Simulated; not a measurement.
KNbO3 (cubic perovskite)

```xyz
5
Lattice="4.0266 0.0000 0.0000 0.0000 4.0266 0.0000 0.0000 0.0000 4.0266" Properties=species:S:1:pos:R:3 pbc="T T T"
K      0.0000     0.0000     0.0000
Nb     2.0133     2.0133     2.0133
O      0.0000     2.0133     2.0133
O      2.0133     2.0133     0.0000
O      2.0133     0.0000     2.0133
```

The volume is varied about the relaxed value V₀ at fixed cell shape. Symmetry pins the atoms to their sites.

Level of theory: PBE (plane waves to 420 eV, PAW, scalar-relativistic). k mesh 8×8×8 (Γ-centred), Fermi-Dirac smearing 0.05 eV. The energy includes the smearing's −TS. Compression counts positive. KNbO3 is run without spin polarisation. KNbO3 was relaxed with its symmetry unable to fall. The PAW data are the program's earlier set. This is a high-temperature form of KNbO3. ΔE is measured from the relaxed starting cell.

```json
[
 {"V (Å³/atom)": "12.274", "ΔE (meV/atom)": "28.8"},
 {"V (Å³/atom)": "12.404", "ΔE (meV/atom)": "19.7"},
 {"V (Å³/atom)": "12.535", "ΔE (meV/atom)": "12.4"},
 {"V (Å³/atom)": "12.666", "ΔE (meV/atom)": "6.8"},
 {"V (Å³/atom)": "12.796", "ΔE (meV/atom)": "3.0"},
 {"V (Å³/atom)": "12.927", "ΔE (meV/atom)": "0.7"},
 {"V (Å³/atom)": "13.057", "ΔE (meV/atom)": "0.0"},
 {"V (Å³/atom)": "13.188", "ΔE (meV/atom)": "0.7"},
 {"V (Å³/atom)": "13.318", "ΔE (meV/atom)": "2.7"},
 {"V (Å³/atom)": "13.449", "ΔE (meV/atom)": "6.1"},
 {"V (Å³/atom)": "13.580", "ΔE (meV/atom)": "10.6"},
 {"V (Å³/atom)": "13.710", "ΔE (meV/atom)": "withheld"},
 {"V (Å³/atom)": "13.841", "ΔE (meV/atom)": "23.1"}
]
```

Question: Fit a third-order Birch-Murnaghan form (E₀, V₀, B₀, B₀′ free) to the given rows and predict ΔE at V = 13.710.

Answer: Least squares on the 12 given rows: ΔE = E₀ + (9V₀B₀/16)·y²·[2 + (B₀′ − 4)y], y = (V₀/V)^(2/3) − 1, with V₀ = 13.059 Å³/atom, B₀ = 175.3 GPa (160.2 GPa = 1 eV/Å³; the term in eV is multiplied by 1000), B₀′ = 4.37, E₀ = 0.00 meV/atom; root-mean-square residual 0.03 meV/atom. At 13.710 the fit gives 16.3 meV/atom; the calculation gives 16.4 meV/atom, so the interpolation is off by -0.1 (-0.6 %). For the pressure the fit gives -7.7 GPa against the computed -7.7 GPa.

(A scan under strain: stresses follow from slopes of the energy per volume, elastic moduli from its curvatures.)
